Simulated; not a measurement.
⁴³Ca NMR of the central transition in CaAsH5O6

Cell: a computed structure from the Materials Project (it need not be an observed phase), taken as it stands.

Space group Cc (No. 9); a = 6.2360, b = 17.2821, c = 6.1553 Å, β = 108.43°.

```
site  Wyckoff  site symmetry       x       y       z
  Ca       4a              1  0.7157  0.1724  0.8794
  H3       4a              1  0.8199  0.0859  0.3666
  H4       4a              1  0.8130  0.0163  0.7000
  H5       4a              1  0.5751  0.9257  0.7144
  H6       4a              1  0.5268  0.4259  0.2395
  H9       4a              1  0.6820  0.6833  0.6951
  As       4a              1  0.3099  0.1801  0.0836
 O15       4a              1  0.7390  0.0725  0.2048
 O16       4a              1  0.8596  0.0724  0.6962
 O17       4a              1  0.5315  0.2401  0.0928
 O18       4a              1  0.5735  0.2700  0.5885
 O20       4a              1  0.3586  0.1019  0.2566
 O21       4a              1  0.2720  0.1406  0.7976
```

One atom of each set is listed; the run and its k-mesh use a cell of 26 atoms with edges of 9.19, 9.19, 6.16 Å.

Computed with an electronic-structure code: DFT, PBE, plane waves and PAW, scalar-relativistic, 420 eV cutoff, Γ-centred 4×4×4 k-points, Fermi–Dirac smearing 0.02 eV.

⁴³Ca has I = 7/2 and Q = -40.80 mb (Pyykkö 2018); at 21.1 T its Larmor frequency is ν₀ = 60.5 MHz. Only the quadrupole interaction is simulated: positions count from each site's isotropic chemical shift, and J coupling is left out, as are shift anisotropy and dipolar coupling, which fast spinning averages.

Q: What does the ⁴³Ca spectrum (fast magic-angle spinning) show for each site?

A: 

```tsv
site	first shell	C_Q (MHz)	η	P_Q (MHz)	δ_QIS (ppm)	breadth (kHz)
Ca	6 O at 2.32–2.71 Å	3.38	0.74	3.67	-9.36	1.30
```

δ_QIS = −(ν_Q²/30ν₀²)[I(I+1) − 3/4](1 + η²/3) × 10⁶ ppm with ν_Q = 3|C_Q|/[2I(2I−1)]; it falls as 1/B₀² in ppm, and the breadth as 1/B₀ in kHz.

The largest force is 0.7 eV/Å, so the atoms aren't at the calculated equilibrium and relaxing them would move these values.

Timing: the run behind this (26 atoms in its input) needed 85 s of wall time on one thread of Arm Neoverse V2. Command: `dft run input.yaml --threads 1 --pin off --max-ram 2560MiB --backend cpu --events-out ev --progress --plain --runs-dir out`. The host was shared, and the program was a development build.
